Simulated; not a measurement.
Ga (α-Ga), relaxed and computed with several functionals (plane waves, PAW).

| functional | a (Å) | c (Å) | V (Å³/atom) | B₀ by P(V) fit (GPa) |
|---|---|---|---|---|
| r²SCAN | 4.474 | 4.526 | 19.23 | 62.3 |
| PBE | 4.582 | 4.583 | 20.32 | 48.1 |
| LDA | ___ | ___ | ___ | ___ |
| PBEsol | 4.479 | 4.486 | 19.08 | 59.8 |

Q: Some entries are withheld; supply them.

A: 
- LDA, a (Å): 4.425
- LDA, c (Å): 4.433
- LDA, V (Å³/atom): 18.37
- LDA, B₀ by P(V) fit (GPa): 65.9

All cells were relaxed under the symmetry of their starts (and spin orders); stability against distortions was not tested throughout. Spin–orbit coupling is left out wherever it is not named.

Potentials: the earlier of the program's two PAW sets. The files were generated under PBE; for other functionals the program regenerates the frozen cores, and for LDA and PBEsol the local potential too.

The program is a plane-wave DFT code.
